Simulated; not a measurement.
LiNbO₃:
```
CELL_PARAMETERS angstrom
      2.59218     1.49660     4.56316
     -2.59218     1.49660     4.56316
      0.00000    -2.99319     4.56316
ATOMIC_POSITIONS crystal
  Li 0.75000 0.75000 0.75000
  Li 0.25000 0.25000 0.25000
  Nb 0.00000 0.00000 0.00000
  Nb 0.50000 0.50000 0.50000
  O  0.62840 0.87160 0.25000
  O  0.37160 0.12840 0.75000
  O  0.25000 0.62840 0.87160
  O  0.75000 0.37160 0.12840
  O  0.87160 0.25000 0.62840
  O  0.12840 0.75000 0.37160
```

Relaxed with r²SCAN.

Task: Decompose the optical modes at the zone centre into irreducible representations, and say which are infrared and Raman allowed.

Result: Point group -3m: Γ_opt = A1g + 2A1u + 3A2g + 3A2u + 4Eg + 5Eu. Infrared: A2u, Eu. Raman: A1g, Eg.

Task: Assign frequencies (DFPT, r²SCAN in a plane-wave PAW code; without the LO–TO term).

Result: A2u 217i, Eu 120i, A2g 100i, A2u 46, Eg 184, Eu 195, A1u 288, Eu 383, A1g 389, A2g 424, A1u 425, Eg 427, Eu 440, A2u 469, Eg 488, Eu 517, Eg 560, A2g 883 cm⁻¹.

Space group R-3c. The workflow started from a Materials Project entry (that database holds measured and hypothetical structures alike); the Crystallography Open Database files this formula in space group No. 167, but the cells were not matched. It is not the phase usual at ambient conditions (space group No. 161). Symmetry was held in the r²SCAN relaxation. At this level the phase is dynamically unstable (imaginary phonons). The run is not spin-polarised.

Potentials: the earlier of the program's two PAW sets.
